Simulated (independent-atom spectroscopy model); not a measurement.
**X-ray reflectivity of CuO / TiO₂ / La / InP**

Simulated: specular X-ray reflectivity by Parratt recursion with Névot-Croce roughness and Henke factors; no beam divergence or background; θ is the grazing angle of incidence, not 2θ. Photon energy 17479.3 eV; layers from the top.

```tsv
layer	density (g/cm³)	thickness (nm)	roughness of its top (nm)
CuO	6.11	3.26	0.55
TiO₂	3.99	36.9	0.76
La	5.92	6.02	0.85
InP	4.81	substrate	0.68
```

(θ (°), log₁₀ R): (0.060, -0.01), (0.070, -0.01), (0.080, -0.02), (0.090, -0.02), (0.100, -0.03), (0.110, -0.03), (0.120, -0.04), (0.130, -0.08), (0.140, -0.34), (0.150, -0.77), (0.160, -0.87), (0.170, -0.76), (0.180, -1.30), (0.190, -1.30), (0.200, -1.07), (0.210, -1.31), (0.220, -1.76), (0.230, -1.51), (0.240, -1.42), (0.250, -1.66), (0.260, -1.97), (0.270, -1.84), (0.280, -1.76), (0.290, -1.91), (0.300, -2.14), (0.310, -2.16), (0.320, -2.11), (0.330, -2.17), (0.340, -2.31), (0.350, -2.41), (0.360, -2.45), (0.370, -2.49), (0.380, -2.54), (0.390, -2.60), (0.400, -2.71), (0.410, -2.84), (0.420, -2.87), (0.430, -2.83), (0.440, -2.90), (0.450, -3.11), (0.460, -3.26), (0.470, -3.17), (0.480, -3.12), (0.490, -3.28), (0.500, -3.57), (0.510, -3.59), (0.520, -3.44), (0.530, -3.47), (0.540, -3.73), (0.550, -3.97), (0.560, -3.83), (0.570, -3.74), (0.580, -3.88), (0.590, -4.16), (0.600, -4.19), (0.610, -4.06), (0.620, -4.09), (0.630, -4.26), (0.640, -4.37), (0.650, -4.32)

The reflectivity stays below one half from 0.14° on. Away from its ends the grid shows 11 minima deeper than 0.02 in log₁₀ R, and log₁₀ R is -4.3 at 0.65°.
